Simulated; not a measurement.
Task: Each is relaxed and computed with r²SCAN (plane waves, PAW). Which is the only one with a gap?
A) NiO, nearly rock salt
B) Y3Si2Ni6, Im-3m (Y on 12e, Si on 8c, Ni on 24h)
C) Ni5Ge3, C2/c (Pearson symbol mS32)
D) NiSb, NiAs type

Result: A, NiO, nearly rock salt. NiO: gap 2.37 eV (indirect); Ni5Ge3: metal; NiSb: metal; Y3Si2Ni6: metal. Spin orders computed, not proven ground states: NiO, nearly rock salt antiferromagnetic. Standing as an ambient phase not checked: Ni5Ge3, C2/c (Pearson symbol mS32); Y3Si2Ni6, Im-3m (Y on 12e, Si on 8c, Ni on 24h). All cells were relaxed under the symmetry of their starts (and spin orders); stability against distortions was not tested throughout. Cells of antiferromagnets are given as chemical subcells. Rows with no word on spin ran without spin polarisation. No Hubbard U is applied. Spin–orbit coupling is left out wherever it is not named.

Potentials: the later of the program's two PAW sets.
